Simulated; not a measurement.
Polymorphs and borrowed structures of LuTlO3

LuTlO3 was placed in 5 structures, borrowed from other compounds or built from prototypes, and relaxed with PBEsol and then r2SCAN+rVV10 in a PAW code, symmetry kept. Energies are static, from a final single point; gaps are the least over its mesh and special points. Computed values alone, no measurements; non-magnetic cells, some hypothetical.

```
                start  ends in  volume (Å³/atom)  energy, r2SCAN+rVV10 (meV/atom)  gap, r2SCAN+rVV10 (eV)  shaken (PBEsol)
 KZnF3 type (No. 221)    Pm-3m             14.81                             1103                   metal    falls 949 meV
NaNbO3 type (No. 161)      R3c             13.93                                0                    1.32       not tested
 KNbO3 type (No. 160)      R3m             16.70                              564                    0.64    falls 409 meV
NaNbO3 type (No. 148)      R-3             13.85                                2                    1.66       not tested
SrTiO3 type (No. 140)   I4/mcm             14.15                              555                    0.07       not tested
```
Energies count from the lowest cell; the last column tells what a randomly displaced small cell does when relaxed without symmetry, which tests only the distortions that fit it.

The two lowest cells, from NaNbO3 type (No. 161) and NaNbO3 type (No. 148), differ by 2 meV an atom, too little for a functional to decide. Other structures, not tried here, could lie lower.

The cells shaken are PBEsol's, whose volumes can differ from those tabled by ten per cent. The falls are PBEsol's, in meV an atom on the shaken cell's own mesh; a cell that falls isn't a minimum, and its place in the table may change once it distorts.

The cells in order of energy (the first three):
- NaNbO3 type (No. 161): R3c, 13.93 Å³ an atom. Lu is surrounded by 6 O at 2.18–2.27 Å; Tl is surrounded by 6 O at 2.20–2.43 Å; O is surrounded by 2 Lu at 2.18–2.27 Å and 2 Tl at 2.20–2.43 Å.
- NaNbO3 type (No. 148): R-3, 13.85 Å³ an atom. Lu has 6 O at 2.17–2.27 Å; Tl has 6 O at 2.21–2.39 Å; O has 2 Lu at 2.17–2.27 Å and 2 Tl at 2.21–2.39 Å.
- SrTiO3 type (No. 140): I4/mcm, 14.15 Å³ an atom. Lu has 4 O at 2.36 Å; Tl has 6 O at 2.01–2.27 Å; O has 2 Tl at 2.27 Å and 2 Lu at 2.36 Å; O has 2 Tl at 2.01 Å.

The lowest symmetric cell:
```yaml
crystal:
  lattice:
    - [2.84310, 1.64146, 4.97442]
    - [-2.84310, 1.64146, 4.97442]
    - [0.00000, -3.28293, 4.97442]
  atoms:
    - { symbol: Lu, position: [0.69955, 0.69955, 0.69955] }
    - { symbol: Lu, position: [0.19955, 0.19955, 0.19955] }
    - { symbol: Tl, position: [0.97970, 0.97970, 0.97970] }
    - { symbol: Tl, position: [0.47970, 0.47970, 0.47970] }
    - { symbol: O, position: [0.80969, 0.39914, 0.08342] }
    - { symbol: O, position: [0.08342, 0.80969, 0.39914] }
    - { symbol: O, position: [0.39914, 0.08342, 0.80969] }
    - { symbol: O, position: [0.89914, 0.30969, 0.58342] }
    - { symbol: O, position: [0.30969, 0.58342, 0.89914] }
    - { symbol: O, position: [0.58342, 0.89914, 0.30969] }
```

Spin-orbit coupling is left out; in compounds of Pb, Bi, Tl or Hg it can lower a gap by up to about 1 eV, split its edges or invert the bands.

Wall-clock times with 5 to 10 atoms in the input: r2SCAN+rVV10 single point (5 runs), 18 to 33 s each; PBEsol relaxation (7 runs), 36 s to 12 min each; r2SCAN+rVV10 relaxation (5 runs), 40 s to 2.7 min each. They ran on 2 to 4 threads of various Arm Neoverse and Intel Xeon processors. Launch command of the longest: `dft run input.yaml --threads 2 --pin off --max-ram 2211MiB --backend cpu --events-out ev --progress --plain --runs-dir out`. Each time covers all that its run computed. The hosts were shared, and the program was a development build.
